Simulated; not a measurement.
**BeNi3: which magnetic state is lowest?**

Computed with DFT r2SCAN, scalar-relativistic, plane waves, PAW.

```
Be Ni
1.0
     3.41894    0.00000    0.00000
     0.00000    3.41894    0.00000
     0.00000    0.00000    3.41894
Be Ni
1 3
Direct
  0.00000 0.00000 0.00000
  0.00000 0.50000 0.50000
  0.50000 0.00000 0.50000
  0.50000 0.50000 0.00000
```

* plane-wave cutoff: 500 eV
* Γ-centred k-mesh: 12×12×12
* occupation rule: Gaussian smearing, 0.1 eV
* list of starting moments (μB, in atom order): 0 2 2 2
* check for lower electronic states after the SCF: off

All runs keep this geometry, which isn't relaxed for the lowest state (largest force there 0.000 eV/Å, pressure -3.5 GPa) and needn't be a stable compound; relaxing each order can shift differences of a few meV. Signs run over the atoms with starting moments. r2SCAN tends to overstate moments in metals, so a weak moment here may be absent in the real material. Site moments are spin moments in atom-centred spheres that scale with the neighbour distance. The states are those that the runs reached from these starts; a lower one can exist.

Task: Starts tried: no spin; ferromagnetic; ferrimagnetic in the cell, signs ++-. Which state comes out lowest, and what are the moments?

Result: The lowest state is ferromagnetic, reached from the start “ferromagnetic” and the start “ferrimagnetic in the cell, signs ++-”, with site moments (μB) Ni +0.54 (×3).

```tsv
start	ends	energy above lowest (meV/atom)	site moments (μB)	gap on mesh (eV)	P (GPa)
no spin	non-magnetic	34.6	none over 0.05	metal	-4.9
ferromagnetic	ferromagnetic	0.00	Ni +0.54 (×3)	metal	-3.5
ferrimagnetic in the cell, signs ++-	ferromagnetic	0.00	Ni +0.54 (×3)	metal	-3.5
```

Cost: 3 runs of about 3.9 core-minutes in all, on Arm Neoverse V2 (shared hosts).